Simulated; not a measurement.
Q: Monolayer NiTe₂ (puckered pentagonal (PdSe2)-type, P2_1/c in the vacuum cell, 6 atoms) is relaxed with plane-wave PAW r²SCAN+D4. What in-plane lattice and thickness result?

A: a = 5.843 Å, b = 6.194 Å; 1.60 Å between the outermost nuclei.

Band gap: 1.16 eV (indirect). Valence-band maximum: off the standard path, at k = (0.302, -0.125, 0.000). Conduction-band minimum: off the standard path, at k = (0.031, 0.208, 0.000). Ionisation potential (Kohn–Sham): 5.11 eV. Electron affinity (Kohn–Sham): 3.95 eV. Hole effective mass, in the valley off the standard path, at k = (0.302, -0.125, 0.000): 0.92 along x, 1.0 along y (mₑ); these are not the principal axes, and the valley is strongly anisotropic, heavier along x+y than along x−y. Gap with spin–orbit coupling: 1.13 eV. Bader charges: Ni +0.09, Te -0.05 e.

The layer was typed in or built on a layer type; whether it exists free-standing was not checked. The r²SCAN+D4 relaxation kept the symmetry of its start; its stability against distortions is not shown here. The run is not spin-polarised. Scalar-relativistic: spin–orbit coupling is off unless named, which matters more the heavier the elements.

Potentials: the later of the program's two PAW sets.
